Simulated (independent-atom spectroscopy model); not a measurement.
## Ion backscattering of Ho₃Mg

Material: Ho₃Mg, density 7.37 g/cm³ (from a DFT-relaxed cell). Simulated ion backscattering from a thin film (Rutherford cross sections with L'Ecuyer screening, mean atomic weights, no energy loss or resonances); ideal resolution, and atoms about as light as the ion give no peak.

Conditions: 2 MeV ⁴He ions, scattering angle 170°.

| energy (keV) | assignment | relative intensity | kinematic factor | cross section (b/sr) |
| --- | --- | --- | --- | --- |
| 1034 | Mg | 1.0 | 0.5170 | 0.179 |
| 1816 | Ho | 100.0 | 0.9081 | 5.82 |

Question: How do the shares of the listed intensity compare with the atomic fractions?

Answer: Ho: 99.0 % of the intensity, 75.0 % of the atoms; Mg: 1.0 % of the intensity, 25.0 % of the atoms. The Rutherford cross section grows roughly as Z².
